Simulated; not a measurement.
Sr3SbN:
Space group Pm-3m (No. 221); a = 5.1317 Å, b = 5.1317 Å, c = 5.1317 Å, α = 90.00°, β = 90.00°, γ = 90.00°

| atom | site | symmetry | x | y | z |
|---|---|---|---|---|---|
| Sr | 3c | 4/mm.m | 0.0000 | 0.5000 | 0.5000 |
| Sb | 1a | m-3m | 0.0000 | 0.0000 | 0.0000 |
| N | 1b | m-3m | 0.5000 | 0.5000 | 0.5000 |

Relaxed with PBEsol.

**Question.** Decompose the optical modes at the zone centre into irreducible representations, and say which are infrared and Raman allowed.

**Answer.** Point group m-3m: Γ_opt = 3T1u + T2u. Infrared: T1u. Raman: none.

**Question.** Assign frequencies (DFPT, PBEsol (plane waves, PAW); without the LO–TO term).

**Answer.** T2u 78, T1u 78, T1u 161, T1u 237 cm⁻¹.

The first step of the workflow began from a Materials Project structure, measured or hypothetical; the Crystallography Open Database copy checked does not list it. Whether it is the stable phase at ambient conditions was not checked. The PBEsol relaxation kept the symmetry of its start; of distortions, only those at the zone centre were tested. Spin–orbit coupling is left out wherever it is not named.

Potentials: the later of the program's two PAW sets.
